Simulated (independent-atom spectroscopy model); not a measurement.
PrCuO₂: electron backscattering and penetration

Material: PrCuO₂, density 5.66 g/cm³ (from a cell in the Crystallography Open Database). Monte Carlo simulation with 6000 electron tracks, free-atom Dirac elastic cross sections and the Joy-Luo stopping power; no straggling, secondaries or channelling.

Beam tilt 70° from the normal.

```tsv
beam (keV)	backscatter coefficient	mean exit energy / beam energy	depth holding 99 % of tracks (nm)	median deposition depth (nm)	radius holding 90 % of exits (nm)
2	0.58	0.76	41	8.0	26
15	0.61	0.83	890	230	530
25	0.63	0.84	2100	530	1100
```

Run: 0.85 s of CPU time on 1 thread of Intel(R) Xeon(R) Processor @ 2.60GHz (shared host), peak memory 0.87 GiB.
